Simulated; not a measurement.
SrTiO$_{3}$:
Space group Pm-3m (No. 221); a = b = c = 3.8548 Å, α = β = γ = 90.00°

```json
[
 {"atom": "Sr", "site": "1a", "symmetry": "m-3m", "x": "0.0000", "y": "0.0000", "z": "0.0000"},
 {"atom": "Ti", "site": "1b", "symmetry": "m-3m", "x": "0.5000", "y": "0.5000", "z": "0.5000"},
 {"atom": "O", "site": "3c", "symmetry": "4/mm.m", "x": "0.0000", "y": "0.5000", "z": "0.5000"}
]
```

Relaxed with LDA.

Q: Give the optical modes at the zone centre with their infrared and Raman activity from DFPT, the unnamed program at the LDA level (PAW).

A: Transverse frequencies, without the LO–TO term; a row sums one degenerate level.

```
ω (cm⁻¹)  degeneracy  IR ((D/Å)²/amu)  Raman (Å⁴/amu)  activity  symmetry
--------  ----------  ---------------  --------------  --------  --------
22i                3           192.84               0        IR       T1u
168                3            14.62               0        IR       T1u
225                3             0.00               0    silent       T2u
557                3            55.53               0        IR       T1u
```

Q: How high does the top mode go among those that the LO–TO term moves?

A: 791 cm⁻¹ for q along x.

Symmetry was held in the LDA relaxation. At this level the phase is dynamically unstable (imaginary phonons). The run is not spin-polarised.

Potentials: the earlier of the program's two PAW sets. The files were generated under PBE; for other functionals the program regenerates the frozen cores, and for LDA and PBEsol the local potential too.
